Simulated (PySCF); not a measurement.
A molecule has these computed properties:

```
Property                                                                                        Value
-------------------------------------------------------------------------------------------  --------
orbital gap (M06-2X/def2-TZVP, PySCF; gas phase, geometry B3LYP-D3(BJ)/def2-SVP)              9.61 eV
highest occupied level (PBE/def2-TZVP, PySCF; gas phase, geometry B3LYP-D3(BJ)/def2-SVP)     -4.96 eV
highest occupied level (r2SCAN/def2-TZVP, PySCF; gas phase, geometry B3LYP-D3(BJ)/def2-SVP)  -5.22 eV
orbital gap (PBE/def2-TZVP, PySCF; gas phase, geometry B3LYP-D3(BJ)/def2-SVP)                 5.35 eV
orbital gap (r2SCAN/def2-TZVP, PySCF; gas phase, geometry B3LYP-D3(BJ)/def2-SVP)              6.35 eV
highest occupied level (M06-2X/def2-TZVP, PySCF; gas phase, geometry B3LYP-D3(BJ)/def2-SVP)  -7.78 eV
```

**Question.** Identify it.
(A) C4H8BN (SMILES CB1C=N[C@H]1C)
(B) C4H11N (SMILES CCNCC)
(C) C2H4BrFSi (SMILES C=C[SiH](F)Br)
(D) C2H6BF2N (SMILES NB(CF)CF)

**Answer.** B, C4H11N (SMILES CCNCC). The others differ: C2H6BF2N (SMILES NB(CF)CF) has highest occupied level -6.88 eV (PBE/def2-TZVP, PySCF) and orbital gap 6.50 eV (PBE/def2-TZVP, PySCF); C4H8BN (SMILES CB1C=N[C@H]1C) has orbital gap 3.33 eV (PBE/def2-TZVP, PySCF; gas phase, geometry PBE0-D3(BJ)/def2-SVP) and orbital gap 8.00 eV (M06-2X/def2-TZVP, PySCF; gas phase, geometry PBE0-D3(BJ)/def2-SVP); C2H4BrFSi (SMILES C=C[SiH](F)Br) has highest occupied level -7.16 eV (PBE/def2-TZVP, PySCF; gas phase, geometry PBE-D3(BJ)/def2-SVP) and highest occupied level -9.57 eV (M06-2X/def2-TZVP, PySCF; gas phase, geometry PBE-D3(BJ)/def2-SVP).
